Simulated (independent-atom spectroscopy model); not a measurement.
## Angle-resolved photoemission from 0.91 nm ZrO₂ on GaN

Calculated: angle-resolved photoelectron peak ratio of a uniform film on a substrate, with effective attenuation lengths from TPP-2M inelastic mean free paths (nominal band gaps) corrected for elastic scattering by the single-scattering albedo, Dirac-Hartree-Slater cross sections, magic-angle geometry in the dipole approximation. Angles are from the surface normal. Film ZrO₂ (5.15 g/cm³) on GaN (6.15 g/cm³), photon energy 1253.6 eV, peaks O 1s (film) and Ga 3p3/2 (substrate).

Attenuation lengths: 1.30 nm for the film peak in the film, 1.92 nm for the substrate peak in the film and 1.76 nm in the substrate.

The ratio is R = R∞·[1 − exp(−d/(L_f cos θ))]/exp(−d/(L_s cos θ)), with L_f and L_s the first two lengths and R∞ = 1.241 the ratio of the bulk signals, which holds the third.

| emission angle (°) | film/substrate ratio |
| --- | --- |
| 0 | 1.01 |
| 10 | 1.02 |
| 20 | 1.08 |
| 30 | 1.19 |
| 40 | 1.38 |
| 45 | 1.53 |
| 50 | 1.72 |
| 55 | 2.00 |
